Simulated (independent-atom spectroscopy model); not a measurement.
Calculated: angle-resolved photoelectron peak ratio of a uniform film on a substrate, with effective attenuation lengths from TPP-2M inelastic mean free paths (nominal band gaps) corrected for elastic scattering by the single-scattering albedo, Dirac-Hartree-Slater cross sections, magic-angle geometry in the dipole approximation. Angles are from the surface normal. Film Hf (12.78 g/cm³) on GaAs (5.32 g/cm³), photon energy 1486.7 eV, peaks Hf 4d5/2 (film) and Ga 2p3/2 (substrate).

Attenuation lengths: 1.85 nm for the film peak in the film, 0.815 nm for the substrate peak in the film and 0.826 nm in the substrate.

Question: The model is R = R∞·[1 − exp(−d/(L_f cos θ))]/exp(−d/(L_s cos θ)), with L_f and L_s the lengths of the film and substrate peaks in the film, and R∞ = 1.810 the ratio of the two bulk signals. How thick is the film?

| emission angle (°) | film/substrate ratio |
| --- | --- |
| 0 | 4.50 |
| 10 | 4.67 |
| 20 | 5.21 |
| 30 | 6.35 |
| 40 | 8.72 |
| 45 | 10.9 |
| 50 | 14.4 |
| 55 | 20.6 |

Answer: d = 1.3 nm. At normal emission 1 − exp(−d/L_f) = 0.505 and exp(−d/L_s) = 0.203, which gives R ≈ 4.50.
